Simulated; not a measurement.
In$_{3}$GaSbAs$_{3}$:
```cif
data_As3GaIn3Sb
_chemical_formula_sum 'In3 As3 Ga1 Sb1'
_space_group_name_H-M_alt 'Pmm2'
_space_group_IT_number 25
_space_group_name_Hall 'P 2 -2'
_cell_length_a 4.29425
_cell_length_b 4.31259
_cell_length_c 12.21825
_cell_angle_alpha 90.000
_cell_angle_beta 90.000
_cell_angle_gamma 90.000
loop_
_space_group_symop_operation_xyz
  'x, y, z'
  '-x, -y, z'
  '-x, y, z'
  'x, -y, z'
loop_
_atom_site_label
_atom_site_type_symbol
_atom_site_symmetry_multiplicity
_atom_site_Wyckoff_symbol
_atom_site_fract_x
_atom_site_fract_y
_atom_site_fract_z
_atom_site_occupancy
In1 In 1 a 0.00000 0.00000 0.99567 1
As1 As 1 b 0.00000 0.50000 0.87154 1
In2 In 1 d 0.50000 0.50000 0.74619 1
As2 As 1 c 0.50000 0.00000 0.62211 1
In3 In 1 a 0.00000 0.00000 0.49708 1
As3 As 1 b 0.00000 0.50000 0.37187 1
Ga1 Ga 1 d 0.50000 0.50000 0.26342 1
Sb1 Sb 1 c 0.50000 0.00000 0.13955 1
```

Relaxed with PBEsol.

Task: Which orbitals make up the states near the Fermi level in PBEsol in a plane-wave PAW code?

Result: Within 0.5 eV of the Fermi level: As 4p 40 %, Sb 5p 38 %, In 5p 15 %. Projections are on Löwdin-orthogonalised atomic valence shells; empty p or d shells of many metals are not among them.

Task: Tabulate the density of states.

Result: States/eV per cell of 8 atoms, in 0.25 eV bins, energy from the Fermi level.

```tsv
E (eV)	total	As 4p	In 5p	In 5s
-7.85	0.00	0.00	0.00	0.00
-7.60	0.00	0.00	0.00	0.00
-7.35	0.00	0.00	0.00	0.00
-7.10	0.00	0.00	0.00	0.00
-6.85	0.07	0.02	0.00	0.00
-6.60	0.55	0.12	0.01	0.01
-6.35	1.08	0.24	0.03	0.07
-6.10	5.77	1.51	0.28	1.20
-5.85	6.14	2.35	0.25	2.65
-5.60	4.64	1.72	0.26	1.87
-5.35	3.10	1.08	0.18	1.12
-5.10	2.32	0.79	0.13	0.77
-4.85	1.69	0.58	0.09	0.51
-4.60	1.34	0.46	0.07	0.38
-4.35	1.08	0.38	0.05	0.29
-4.10	0.91	0.33	0.05	0.23
-3.85	0.81	0.31	0.05	0.18
-3.60	1.34	0.57	0.23	0.14
-3.35	6.08	2.73	1.52	0.20
-3.10	5.04	2.28	1.22	0.20
-2.85	5.27	2.49	1.25	0.20
-2.60	6.75	3.36	1.55	0.19
-2.35	6.98	3.53	1.57	0.16
-2.10	7.00	3.61	1.48	0.15
-1.85	6.42	3.40	1.34	0.12
-1.60	5.68	3.04	1.16	0.08
-1.35	5.63	3.05	1.07	0.07
-1.10	4.51	2.35	0.75	0.06
-0.85	2.30	1.10	0.37	0.03
-0.60	1.93	0.83	0.31	0.01
-0.35	1.40	0.56	0.21	0.01
-0.10	0.20	0.09	0.03	0.00
0.15	0.01	0.00	0.00	0.00
0.40	0.14	0.03	0.02	0.02
0.65	0.65	0.13	0.10	0.09
0.90	1.29	0.28	0.20	0.20
1.15	1.47	0.30	0.28	0.27
1.40	3.33	0.60	0.83	0.55
1.65	5.05	0.96	1.33	0.78
1.90	6.77	1.37	1.66	1.16
2.15	6.17	1.30	1.40	1.08
2.40	5.31	1.13	1.18	0.91
2.65	4.05	0.89	0.97	0.66
2.90	3.36	0.75	0.83	0.51
3.15	3.78	0.82	1.07	0.48
3.40	3.93	0.73	1.42	0.35
3.65	5.55	0.93	2.21	0.29
3.90	7.72	1.31	3.20	0.32
4.15	6.37	1.09	2.64	0.27
4.40	5.07	0.87	2.14	0.16
4.65	6.55	1.12	2.71	0.19
```

The start of the workflow was typed in or built on a structure type; neither database checked (COD, Materials Project) lists it. Whether it is the stable phase at ambient conditions was not checked. The cell was relaxed with PBEsol under the symmetry of its start; its stability against distortions is not shown here. Spin–orbit coupling is left out wherever it is not named.

Potentials: the earlier of the program's two PAW sets. The files were generated under PBE; for other functionals the program regenerates the frozen cores, and for LDA and PBEsol the local potential too.
